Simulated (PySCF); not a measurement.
A molecule has these computed properties:

```
Property                                                                                             Result
-----------------------------------------------------------------------------------------------  ----------
orbital gap (PBE0/def2-TZVPD, PySCF; gas phase, geometry TPSSh-D3(BJ)/def2-TZVP)                   11.29 eV
mean static polarisability (PBE0/def2-TZVPD, PySCF; gas phase, geometry TPSSh-D3(BJ)/def2-TZVP)  13.5 bohr³
orbital gap (HF/def2-TZVPD, PySCF; gas phase, geometry B3LYP-D3(BJ)/def2-TZVP)                     22.45 eV
mean static polarisability (PBE/def2-TZVPD, PySCF; gas phase, geometry TPSSh-D3(BJ)/def2-TZVP)   14.2 bohr³
highest occupied level (PBE/def2-TZVPD, PySCF; gas phase, geometry TPSSh-D3(BJ)/def2-TZVP)        -19.45 eV
orbital gap (PBE/def2-TZVPD, PySCF; gas phase, geometry TPSSh-D3(BJ)/def2-TZVP)                     7.74 eV
mean static polarisability (HF/def2-TZVPD, PySCF; gas phase, geometry B3LYP-D3(BJ)/def2-TZVP)    12.0 bohr³
highest occupied level (HF/def2-TZVPD, PySCF; gas phase, geometry B3LYP-D3(BJ)/def2-TZVP)         -28.00 eV
highest occupied level (PBE0/def2-TZVPD, PySCF; gas phase, geometry TPSSh-D3(BJ)/def2-TZVP)       -21.82 eV
```

### Question
To which candidate do these values belong?
A) CF3+ (SMILES F[C+](F)F)
B) FSr+ (SMILES [F][Sr+])
C) C2H4F+ (SMILES C[CH+]F)
D) C2H6Ga (SMILES [CH3][Ga][CH3], multiplicity 2)

### Answer
A, CF3+ (SMILES F[C+](F)F). The others differ: FSr+ (SMILES [F][Sr+]) has orbital gap 14.09 eV (HF/def2-TZVPD, PySCF; gas phase, geometry B3LYP-D3(BJ)/def2-TZVPD) and highest occupied level -12.66 eV (PBE/def2-TZVPD, PySCF; gas phase, geometry B3LYP-D3(BJ)/def2-TZVPD); C2H6Ga (SMILES [CH3][Ga][CH3], multiplicity 2) has mean static polarisability 68.6 bohr³ (PBE0/def2-TZVPD, PySCF; gas phase, geometry B3LYP-D3(BJ)/def2-SVP) and mean static polarisability 71.8 bohr³ (PBE/def2-TZVPD, PySCF; gas phase, geometry B3LYP-D3(BJ)/def2-SVP); C2H4F+ (SMILES C[CH+]F) has mean static polarisability 23.6 bohr³ (PBE/def2-TZVPD, PySCF; gas phase, geometry PBE0-D3(BJ)/def2-TZVP) and orbital gap 5.32 eV (PBE/def2-TZVPD, PySCF; gas phase, geometry PBE0-D3(BJ)/def2-TZVP).
